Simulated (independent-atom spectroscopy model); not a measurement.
**Nb₃Te₃As: electron backscattering and penetration**

Material: Nb₃Te₃As, density 7.119 g/cm³ (from a DFT-relaxed cell). Monte Carlo simulation with 6000 electron tracks, free-atom Dirac elastic cross sections and the Joy-Luo stopping power; no straggling, secondaries or channelling.

Input settings:

```yaml
task: "sem"
elements: ["Nb", "Te", "As"]
counts: [3, 3, 1]
density: 7.119   # g/cm^3
beam_energy: [2, 10, 20]   # keV
tilt: 0   # deg
```

Beam tilt 0° from the normal.

| beam (keV) | backscatter coefficient | mean exit energy / beam energy | depth holding 99 % of tracks (nm) | median deposition depth (nm) | radius holding 90 % of exits (nm) |
| --- | --- | --- | --- | --- | --- |
| 2 | 0.36 | 0.72 | 44 | 13 | 19 |
| 10 | 0.37 | 0.73 | 440 | 130 | 230 |
| 20 | 0.39 | 0.73 | 1400 | 400 | 730 |

Run: 0.83 s of CPU time on 1 thread of Intel(R) Xeon(R) Processor @ 2.60GHz (shared host), peak memory 0.87 GiB.
